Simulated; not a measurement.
GaCo3: balancing the decomposition

Method: DFT PBE, scalar-relativistic, plane waves, PAW. All cells share a 420 eV cutoff and Γ-centred k meshes spaced at most about 0.3 Å⁻¹ (about 0.25 or finer for metals, 2π included). Spin is collinear in cells that carry moments; the others ran without spin or lost their moments.

The zero of energy is the elements' standard structures at the same level; no fitted shifts are applied.

All energies are static (0 K, no zero-point motion). The magnetic state reached may not be the lowest.

A trial structure of GaCo3 (reached from: random cell; relaxed: space group P6/mmm (No. 191), a = 4.732 Å, c = 2.539 Å) has a formation energy of 0.226 eV/atom. At its composition the lowest mixture among the elements and 4 reference phases computed alike (others may be missing) consists of these:

```json
{"phase": "Co (solid)", "source": "element", "ΔE_f (eV/atom)": "-0.001"}
{"phase": "GaCo (Pm-3m)", "source": "Materials Project", "ΔE_f (eV/atom)": "-0.255"}
```

The lowest database cell of Co (-0.001) lies slightly below the reference, hence the non-zero entry.

Question: Write the balanced decomposition and find its energy per atom, per formula unit and per mole of formula units.

Answer: Balancing Ga and Co gives GaCo3 → 2 Co + GaCo. The left side holds 4 atoms, and the products take 2/4 (Co) and 2/4 (GaCo) of them. The mixture therefore lies at 2/4 × (-0.001) + 2/4 × (-0.255) = -0.128 eV/atom. The reaction energy is -0.128 − (0.226) = -0.354 eV/atom. Times 4 atoms that is -1.416 eV per GaCo3, and times 96.485 it is -137 kJ per mole of GaCo3. Decomposition is downhill, so the trial structure is unstable against this mixture.
